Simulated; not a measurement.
## Y₆Be and its competing phases

These are results of an electronic-structure code, DFT PBE, scalar-relativistic, plane waves, PAW, not measurements. Settings: cutoff 420 eV, Γ-centred meshes spaced at most about 0.3 Å⁻¹, and about 0.25 Å⁻¹ or finer for metals (2π included), Gaussian smearing. No spin polarisation.

The zero of energy is the elements' standard structures at the same level; no fitted shifts are applied.

These are static total energies at zero pressure.

The competitors are the elements and 1 reference phase of this chemical system (from databases or known types: YBe13), relaxed at the same level; other known phases may be missing.

The candidate was reached from: GdB6 type (Pm-3m).

```cif
data_structure
_symmetry_space_group_name_H-M 'Pm-3m'
_symmetry_Int_Tables_number 221
_cell_length_a 8.4827
_cell_length_b 8.4827
_cell_length_c 8.4827
_cell_angle_alpha 90.000
_cell_angle_beta 90.000
_cell_angle_gamma 90.000
_cell_volume 610.38
loop_
_atom_site_label
_atom_site_type_symbol
_atom_site_symmetry_multiplicity
_atom_site_Wyckoff_symbol
_atom_site_fract_x
_atom_site_fract_y
_atom_site_fract_z
_atom_site_occupancy
Y1 Y 6 f 0.22316 0.50000 0.50000 1
Be1 Be 1 a 0.00000 0.00000 0.00000 1
```

Task: Is it stable, and against what?

Result: Not stable. Its formation energy is 2.092 eV/atom. The lowest competing mixture at this composition is this:

```tsv
phase	space group	source	share of atoms	ΔE_f (eV/atom)
Y	-	element	0.8462	0.000
YBe13	Fm-3c (No. 226)	Materials Project	0.1538	-0.186
```

The mixture lies at -0.029 eV/atom, and the candidate lies 2.12 eV/atom above it. The candidate matches no cell in the subsets of the Crystallography Open Database and the Materials Project at hand. A phase this far over the hull is unlikely to be made.
